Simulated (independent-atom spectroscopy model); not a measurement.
Model calculation of the refractive index n = 1 − δ + i β from Henke atomic scattering factors, independent atoms; the tables cover 30 eV to 30 keV.

The intended calculation: Li₄Cr₂Ni₃Sb₃O₁₆, density 5.059 g/cm³, photon energy 12398.4 eV.

Q: This was typed. What does the program do?

```yaml
formula: Li16Cr3Ni3Sb2O4
density: 5.059   # g/cm3
photon_energy: 12398.4   # eV
```

A: It runs and returns δ = 6.176e-06, β = 2.740e-07. The atom counts were typed in reverse order, Li₁₆Cr₃Ni₃Sb₂O₄ for Li₄Cr₂Ni₃Sb₃O₁₆. The sound input gives δ = 6.266e-06 and β = 2.465e-07.
